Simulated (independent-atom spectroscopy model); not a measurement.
## X-ray reflectivity of Si₃N₄ / InP

Model calculation of the specular X-ray reflectivity by Parratt recursion with Névot-Croce roughness and Henke factors; no beam divergence or background; θ is the grazing angle of incidence, not 2θ. Photon energy 10000 eV; layers from the top.

```tsv
layer	density (g/cm³)	thickness (nm)	roughness of its top (nm)
Si₃N₄	2.8	2.74	0.24
InP	4.81	substrate	0.73
```

| θ (°) | log₁₀ R |
| --- | --- |
| 0.1 | -0.01 |
| 0.15 | -0.03 |
| 0.2 | -0.06 |
| 0.25 | -0.52 |
| 0.3 | -1.30 |
| 0.35 | -1.79 |
| 0.4 | -2.19 |
| 0.45 | -2.56 |
| 0.5 | -2.89 |
| 0.55 | -3.21 |
| 0.6 | -3.48 |
| 0.65 | -3.70 |
| 0.7 | -3.85 |
| 0.75 | -3.93 |
| 0.8 | -3.97 |
| 0.85 | -3.99 |
| 0.9 | -4.02 |
| 0.95 | -4.05 |
| 1 | -4.09 |
| 1.05 | -4.14 |
| 1.1 | -4.19 |
| 1.15 | -4.26 |
| 1.2 | -4.33 |
| 1.25 | -4.41 |
| 1.3 | -4.49 |
| 1.35 | -4.57 |
| 1.4 | -4.66 |
| 1.45 | -4.75 |
| 1.5 | -4.84 |
| 1.55 | -4.93 |
| 1.6 | -5.02 |
| 1.65 | -5.10 |
| 1.7 | -5.18 |
| 1.75 | -5.26 |
| 1.8 | -5.33 |
| 1.85 | -5.39 |
| 1.9 | -5.45 |
| 1.95 | -5.51 |
| 2 | -5.57 |
| 2.05 | -5.62 |

The reflectivity stays below one half from 0.25° on. Away from its ends the grid shows no minima deeper than 0.02 in log₁₀ R, and log₁₀ R is -5.6 at 2.05°.
